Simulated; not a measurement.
LiMnO$_{2}$:
```
CELL_PARAMETERS angstrom
      5.33769     0.00000     0.00000
      0.00000     5.68266     0.00000
     -2.46841     0.00000     4.73188
ATOMIC_POSITIONS crystal
  Li 0.00000 0.61897 0.75000
  Li 0.00000 0.38103 0.25000
  Mn 0.00000 0.13327 0.75000
  Mn 0.00000 0.86673 0.25000
  O  0.75000 0.64232 0.00000
  O  0.25000 0.35768 0.00000
  O  0.25000 0.89747 0.00000
  O  0.75000 0.10253 0.00000
  Li 0.50000 0.61897 0.25000
  Li 0.50000 0.38103 0.75000
  Mn 0.50000 0.13327 0.25000
  Mn 0.50000 0.86673 0.75000
  O  0.25000 0.64232 0.50000
  O  0.75000 0.35768 0.50000
  O  0.75000 0.89747 0.50000
  O  0.25000 0.10253 0.50000
```
The run is spin-polarised; directions of the spins, atom by atom: 0 0 ↑ ↑ 0 0 0 0 0 0 ↓ ↓ 0 0 0 0.

Cartesian axes are those of the cell as given.

### Question
Give the high-frequency dielectric tensor and the Born effective charge tensors of the independent atoms from DFPT, the unnamed program at the PBEsol level (PAW).

### Answer

ε∞:
```
8.31  0.00  0.11
0.00  4.48  0.00
0.11  0.00  8.23
```
Z* of atom 1 (Li), rows: field, columns: displacement, in e:
```
1.09  0.00  0.00
0.00  1.64  0.00
0.00  0.00  1.09
```
Z* of atom 3 (Mn), rows: field, columns: displacement, in e:
```
2.74  0.00  1.04
0.00  1.95  0.00
1.00  0.00  4.12
```
Z* of atom 5 (O), rows: field, columns: displacement, in e:
```
-1.66   0.00  -0.84
 0.00  -2.14   0.00
-0.83   0.00  -2.53
```
Z* of atom 7 (O), rows: field, columns: displacement, in e:
```
-2.17   0.00  -0.20
 0.00  -1.45   0.00
-0.16   0.00  -2.68
```

Static charges for comparison (Bader): Li1 +0.89, Mn3 +1.61, O5 -1.26, O7 -1.24 e. Born charges measure polarisation by displacement and can exceed these by far.

Space group P2/c as relaxed with this spin order; Pmmn before it. The first step of the workflow began from a Materials Project structure, measured or hypothetical; the Crystallography Open Database files this formula in space group No. 59, but the cells were not matched. Its standing as an ambient phase is unchecked. The PBEsol relaxation kept the symmetry of its start, as lowered by the spin order; whether a distortion lowers the energy is not shown. The final state is antiferromagnetic, chosen from 5 collinear starts compared on coarse meshes (ties went to the first, and starts can fall back to one state), not a proven ground state. No Hubbard U is applied.

Potentials: the later of the program's two PAW sets.
